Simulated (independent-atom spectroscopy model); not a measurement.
**Angle-resolved photoemission from 0.64 nm Ta on MgO**

Simulated: angle-resolved photoelectron peak ratio of a uniform film on a substrate, with effective attenuation lengths from TPP-2M inelastic mean free paths (nominal band gaps) corrected for elastic scattering by the single-scattering albedo, Dirac-Hartree-Slater cross sections, magic-angle geometry in the dipole approximation. Angles are from the surface normal. Film Ta (14.88 g/cm³) on MgO (3.58 g/cm³), photon energy 1253.6 eV, peaks Ta 4d5/2 (film) and O 1s (substrate).

Attenuation lengths: 1.34 nm for the film peak in the film, 1.04 nm for the substrate peak in the film and 1.59 nm in the substrate.

The ratio is R = R∞·[1 − exp(−d/(L_f cos θ))]/exp(−d/(L_s cos θ)), with L_f and L_s the first two lengths and R∞ = 2.116 the ratio of the bulk signals, which holds the third.

```csv
emission angle (°),film/substrate ratio
0,1.48
10,1.52
20,1.62
30,1.82
40,2.19
45,2.48
50,2.89
55,3.49
```
